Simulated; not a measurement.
Te:
```yaml
crystal:
  lattice:
    - [2.24418, 1.29568, 1.83336]
    - [-2.24418, 1.29568, 1.83336]
    - [0.00000, -2.59136, 1.83336]
  atoms:
    - { symbol: Te, position: [0.50000, 0.50000, 0.50000] }
```

Relaxed with r²SCAN+D4. Special points in fractions of this cell's reciprocal vectors: Γ (0.000, 0.000, 0.000); T (0.500, 0.500, 0.500); H2 (0.500, 0.500, 0.500); H0 (0.500, -0.500, 0.500); L (0.500, 0.000, 0.000); S0 (0.500, -0.500, 0.000); S2 (0.500, 0.000, 0.500); F (0.500, 0.000, 0.500).

Q: List the band energies nearest the Fermi level at these points for the unnamed program at the r²SCAN+D4 with spin–orbit coupling level (PAW).

A: In eV from the Fermi level; about four levels below and three above (degenerate sets whole), none deeper than 8.9 eV; points with the same levels are listed once.

```csv
k,below,above
Γ,–,0.44 0.44 1.52 1.52 1.52 1.52
T,-3.11 -3.11 -3.11 -3.11,4.67 4.67 4.68 4.68
L,-6.55 -6.55,2.24 2.24 3.09 3.09
S0,-5.16 -5.16 -4.66 -4.66,2.25 2.25 4.14 4.14
```

Space group Pm-3m. The start of the workflow was typed in or built on a structure type; neither database checked (COD, Materials Project) lists it. It is not the phase usual at ambient conditions (space group No. 152). Symmetry was held in the r²SCAN+D4 relaxation; its stability against distortions is not shown here. Point labels and valley counts follow the cell and symmetry of the run, lower than the named group.

Potentials: the earlier of the program's two PAW sets. The files were generated under PBE; for other functionals the program regenerates the frozen cores, and for LDA and PBEsol the local potential too.
